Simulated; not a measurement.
BW$_{2}$:
```cif
data_B2W4
_chemical_formula_sum 'W4 B2'
_space_group_name_H-M_alt 'P4/nmm :1'
_space_group_IT_number 129
_space_group_name_Hall 'P 4ab 2ab -1ab'
_cell_length_a 3.45829
_cell_length_b 3.45829
_cell_length_c 6.36330
_cell_angle_alpha 90.000
_cell_angle_beta 90.000
_cell_angle_gamma 90.000
loop_
_space_group_symop_operation_xyz
  'x, y, z'
  '-y+1/2, x+1/2, z'
  '-x, -y, z'
  'y+1/2, -x+1/2, z'
  'x+1/2, -y+1/2, -z'
  '-y, -x, -z'
  '-x+1/2, y+1/2, -z'
  'y, x, -z'
  '-x+1/2, -y+1/2, -z'
  'y, -x, -z'
  'x+1/2, y+1/2, -z'
  '-y, x, -z'
  '-x, y, z'
  'y+1/2, x+1/2, z'
  'x, -y, z'
  '-y+1/2, -x+1/2, z'
loop_
_atom_site_label
_atom_site_type_symbol
_atom_site_symmetry_multiplicity
_atom_site_Wyckoff_symbol
_atom_site_fract_x
_atom_site_fract_y
_atom_site_fract_z
_atom_site_occupancy
W1 W 2 a 0.00000 0.00000 0.00000 1
W2 W 2 c 0.50000 0.00000 0.35982 1
B1 B 2 c 0.00000 0.50000 0.27833 1
```

Relaxed with PBEsol.

Decompose the optical modes at the zone centre into irreducible representations, and say which are infrared and Raman allowed.

Point group 4/mmm: Γ_opt = 2A1g + 2A2u + B1g + 3Eg + 2Eu. Infrared: A2u, Eu. Raman: A1g, B1g, Eg.

Assign frequencies (DFPT, plane-wave PAW PBEsol).

Eg 105, Eu 107, B1g 162, A1g 181, A2u 198, Eg 279, Eu 337, Eg 355, A1g 560, A2u 566 cm⁻¹.

Subscripts of B labels follow the axes of the standard setting.

A made-up cell: these elements were put on the sites of a structure type; neither database checked (COD, Materials Project) lists it. COD files the formula under space group No. 140. Its standing as an ambient phase is unchecked. The PBEsol relaxation kept the symmetry of its start; whether a distortion lowers the energy is not shown. No spin polarisation was allowed. As this level gives no gap, phonon frequencies hold no LO–TO term and depend on the k-mesh and smearing (Fermi–Dirac, 0.1 eV here). Spin–orbit coupling is left out wherever it is not named.

Potentials: the earlier of the program's two PAW sets. The files were generated under PBE; for other functionals the program regenerates the frozen cores, and for LDA and PBEsol the local potential too.
